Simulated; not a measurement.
According to plane-wave PAW r²SCAN, Ge4Ir in the trigonal phase (P3_121; Ge on 3a, Ge on 3a, Ge on 6c, Ir on 3b) relaxes to a = 6.233 Å, c = 7.807 Å. Against the elements it lies at -0.12 eV/atom, with no fitted shifts.

Electronic character: metallic (no gap).

The bulk modulus is 122 GPa. Bader charges are Ge +0.17 to +0.28, Ir -0.96 e.

The workflow started from a Materials Project entry (that database holds measured and hypothetical structures alike); the Crystallography Open Database copy checked does not list it. Its standing as an ambient phase is unchecked. The cell was relaxed with r²SCAN under the symmetry of its start; whether a distortion lowers the energy is not shown. The run is not spin-polarised. The references are the lowest solids computed at this level, not always the standard phases. Scalar-relativistic: spin–orbit coupling is off unless named, which matters more the heavier the elements.

Potentials: the later of the program's two PAW sets.
